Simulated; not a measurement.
A starting guess for Si:

```xyz
12
Lattice="5.7948 0.0000 0.0000 0.0000 5.7948 0.0000 0.0000 0.0000 6.9108" Properties=species:S:1:pos:R:3 pbc="T T T"
Si     0.4960     0.4960     0.0000
Si     2.4014     3.3934     5.1831
Si     5.2988     5.2988     3.4554
Si     3.3934     2.4014     1.7277
Si     0.9819     2.1562     1.6962
Si     0.7412     3.8793     6.8793
Si     4.8129     3.6386     5.1516
Si     5.0536     1.9155     3.4239
Si     3.8793     0.7412     0.0315
Si     3.6386     4.8129     1.7592
Si     1.9155     5.0536     3.4869
Si     2.1562     0.9819     5.2146
```

Q: What pressure and largest force component does the unnamed program at the PBE level (PAW) find here?

A: -4.9 GPa and 0.23 eV/Å.

Q: Cell and atoms are relaxed under the start's symmetry. What changes?

A: The volume shrinks by 5.0 % and the energy changes by -19 meV/atom; space group P4_32_12. Structure at the end of this first relaxation, on a coarse k-mesh:
```xyz
12
Lattice="5.6770 0.0000 0.0000 0.0000 5.6770 0.0000 0.0000 0.0000 6.8401" Properties=species:S:1:pos:R:3 pbc="T T T"
Si     0.4596     0.4596     0.0000
Si     2.3789     3.2981     5.1301
Si     5.2174     5.2174     3.4200
Si     3.2981     2.3789     1.7100
Si     0.9366     2.1099     1.6458
Si     0.7286     3.7751     6.7759
Si     4.7404     3.5671     5.0658
Si     4.9484     1.9019     3.3558
Si     3.7751     0.7286     0.0642
Si     3.5671     4.7404     1.7743
Si     1.9019     4.9484     3.4843
Si     2.1099     0.9366     5.1943
```

The start of the workflow was typed in or built on a structure type; neither database checked (COD, Materials Project) lists it. It is not the phase usual at ambient conditions (space group No. 227). Symmetry was held in the PBE relaxation; its stability against distortions is not shown here.

Potentials: the earlier of the program's two PAW sets.
